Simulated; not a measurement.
**TaP$_{4}$Si$_{2}$ as a free-standing sheet: computed properties**

TaP₄Si₂:
```xyz
7
Lattice="3.5212 0.0000 0.0000 -1.7606 3.0494 0.0000 0.0000 0.0000 45.0000" Properties=species:S:1:pos:R:3 pbc="T T F"
P      0.0000     2.0329    17.8439
Si     1.7606     1.0165    18.8155
P      1.7606     1.0165    21.0357
Ta     0.0000     0.0000    22.5000
P      1.7606     1.0165    23.9643
Si     1.7606     1.0165    26.1845
P      0.0000     2.0329    27.1561
```
The layer is periodic in x and y and isolated along z.

Method: r²SCAN+D4 in a plane-wave PAW code. Lattice and atoms are relaxed at this level; other levels are named.

Structure:

```yaml
In-plane lattice: a = 3.521 Å
distance_between_the_outermost_nuclei: 9.31 Å
```

Electronic structure:

```yaml
electronic_character: metallic
work_function: 5.42 eV
Gap with spin–orbit coupling: none
```

Space group P-6m2 (MA2Z4 (prismatic core, outer Z over the empty site)-type). The layer was typed in or built on a layer type; whether it exists free-standing was not checked. The cell was relaxed with r²SCAN+D4 under the symmetry of its start; whether a distortion lowers the energy is not shown. The workflow began spin-polarised and lost its moments. The cell computed holds a single Ta atom, so no antiferromagnetic order was within reach. Scalar-relativistic: spin–orbit coupling is off unless named, which matters more the heavier the elements.

Potentials: the later of the program's two PAW sets.
